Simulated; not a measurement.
## S vacancy + 2 × Sr on a Gd site in GdSF, calculated

Level of theory: PBE, collinear spin, scalar-relativistic; plane waves to 420 eV (PAW set soft_2), k-mesh 2×2×2.

The relaxed host crystal (Kohn–Sham gap 1.10 eV):

```xyz
6
Lattice="3.8495 0.0000 0.0000 0.0000 3.8495 0.0000 0.0000 0.0000 6.9144" Properties=species:S:1:pos:R:3 pbc="T T T"
Gd    1.9247    0.0000    1.5923
Gd    0.0000    1.9247    5.3221
S     1.9247    0.0000    4.4558
S     0.0000    1.9247    2.4586
F     0.0000    0.0000    0.0000
F     1.9247    1.9247    0.0000
```

Supercell of 24 atoms, rows of the matrix [[0,-2,0],[2,0,0],[-1,1,1]] times the cell vectors; S vacancy at (0.500, 0.000, 0.644); Sr on a Gd site at (0.500, 0.000, 0.230); Sr on a Gd site at (0.000, 0.500, 0.770) in fractions of the cell above. Atoms are relaxed at the host's cell, from a start shaken by 0.03 Å near the defect. The cell loses 1 of its 8 S, so this is a heavily defective crystal. The cell loses 2 of its 8 Gd, so this is a heavily defective crystal.

Nearest atoms to the empty S site: in the perfect crystal Gd 2.86 Å, Gd 2.86 Å, Sr 2.86 Å, Gd 2.86 Å, Sr 2.86 Å, F 3.12 Å, F 3.12 Å, F 3.12 Å; relaxed F 2.45 Å, Sr 2.89 Å, Gd 2.96 Å, F 2.98 Å, Sr 3.00 Å, Gd 3.00 Å, Gd 3.00 Å, F 3.07 Å.

| charge | moment of the cell (μB) | gap of the cell on the mesh (eV) | carriers |
| --- | --- | --- | --- |
| 0 | 42.00 | 1.40 | none in the bands |

On this mesh the host's own supercell has a gap of 1.10 eV.

At charge 0 the unpaired electrons sit on atoms with moments (μB): 6 Gd of 6.80 to 6.85.

Formation energy of the neutral defect: 3.86 eV, taking atoms from and to the elements' standard states (no corrections for gases), so it belongs to those chemical potentials alone.

Caveats: Gd without a U keeps its half-filled shell, but its 4f levels lie too near the Fermi level; open f or d shells may hold a state above the lowest; semilocal functionals make gaps too small, which shifts levels too; small supercell, so energies and levels can be off by tenths of an eV; one random start near the defect, so other minima are possible.

Time and hardware: 4 of the runs behind this (inputs of 6 to 24 atoms) needed 4.6 s to 1.8 min of wall time each, on 8 threads of AMD EPYC 7R43 (Zen 3). Of these: PBE single point (24 atoms), 11 s; PBE cell relaxation (6 atoms), 13 s; PBE relaxation (23 atoms), 1.8 min. Launch command: `dft run input.yaml --threads 8 --pin off --max-ram 14336MiB --backend cpu --events-out ev --progress --plain --runs-dir out`. This isn't a like-for-like benchmark. The machines were shared with other jobs. The program was a development build.
